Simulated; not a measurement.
BaTiO₃:
```yaml
crystal:
  lattice:
    - [3.93514, 0.00000, 0.00000]
    - [0.00000, 3.93514, 0.00000]
    - [0.00000, 0.00000, 3.93514]
  atoms:
    - { symbol: Ba, position: [0.50000, 0.50000, 0.50000] }
    - { symbol: Ti, position: [0.00000, 0.00000, 0.00000] }
    - { symbol: O, position: [0.50000, 0.00000, 0.00000] }
    - { symbol: O, position: [0.00000, 0.50000, 0.00000] }
    - { symbol: O, position: [0.00000, 0.00000, 0.50000] }
```

Cartesian axes are those of the cell as given.

### Question
Give the high-frequency dielectric tensor and the Born effective charge tensors of the independent atoms from DFPT, plane-wave PAW LDA.

### Answer

ε∞:
```
6.72  0.00  0.00
0.00  6.72  0.00
0.00  0.00  6.72
```
Z* of atom 1 (Ba), rows: field, columns: displacement, in e:
```
2.78  0.00  0.00
0.00  2.78  0.00
0.00  0.00  2.78
```
Z* of atom 2 (Ti), rows: field, columns: displacement, in e:
```
7.35  0.00  0.00
0.00  7.35  0.00
0.00  0.00  7.35
```
Z* of atom 3 (O), rows: field, columns: displacement, in e:
```
-5.78   0.00   0.00
 0.00  -2.18   0.00
 0.00   0.00  -2.18
```

Space group Pm-3m (cubic perovskite). This is a known high-temperature phase of the composition, computed here at zero pressure and temperature. Symmetry was held in the LDA relaxation. At this level the phase is dynamically unstable (imaginary phonons). The run is not spin-polarised. Scalar-relativistic: spin–orbit coupling is off unless named, which matters more the heavier the elements.

Potentials: the earlier of the program's two PAW sets. The files were generated under PBE; for other functionals the program regenerates the frozen cores, and for LDA and PBEsol the local potential too.
